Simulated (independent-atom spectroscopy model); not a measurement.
**X-ray reflectivity of MoS₂ / Al₂O₃ / WS₂ / Si**

Calculated: specular X-ray reflectivity by Parratt recursion with Névot-Croce roughness and Henke factors; no beam divergence or background; θ is the grazing angle of incidence, not 2θ. Photon energy 6930.3 eV; layers from the top.

```tsv
layer	density (g/cm³)	thickness (nm)	roughness of its top (nm)
MoS₂	4.81	1.88	0.28
Al₂O₃	3.42	3.86	0.63
WS₂	6.62	6.61	0.24
Si	2.33	substrate	0.86
```

```
θ (°)  log₁₀ R
  0.1    -0.01
 0.15    -0.02
  0.2    -0.03
 0.25    -0.05
  0.3    -0.13
 0.35    -0.26
  0.4    -0.50
 0.45    -0.92
  0.5    -1.62
 0.55    -2.42
  0.6    -2.07
 0.65    -1.88
  0.7    -1.90
 0.75    -2.06
  0.8    -2.31
 0.85    -2.59
  0.9    -2.71
 0.95    -2.64
    1    -2.56
 1.05    -2.56
  1.1    -2.65
 1.15    -2.82
  1.2    -3.10
 1.25    -3.51
  1.3    -4.03
 1.35    -4.19
  1.4    -3.92
 1.45    -3.76
  1.5    -3.72
 1.55    -3.75
  1.6    -3.81
 1.65    -3.85
  1.7    -3.83
 1.75    -3.79
  1.8    -3.76
 1.85    -3.78
  1.9    -3.83
 1.95    -3.94
    2    -4.09
 2.05    -4.28
  2.1    -4.52
 2.15    -4.78
  2.2    -5.03
 2.25    -5.21
  2.3    -5.26
 2.35    -5.20
  2.4    -5.08
 2.45    -4.95
  2.5    -4.84
 2.55    -4.77
```

The reflectivity stays below one half from 0.4° on. Away from its ends the grid shows 5 minima deeper than 0.02 in log₁₀ R, and log₁₀ R is -4.8 at 2.55°.
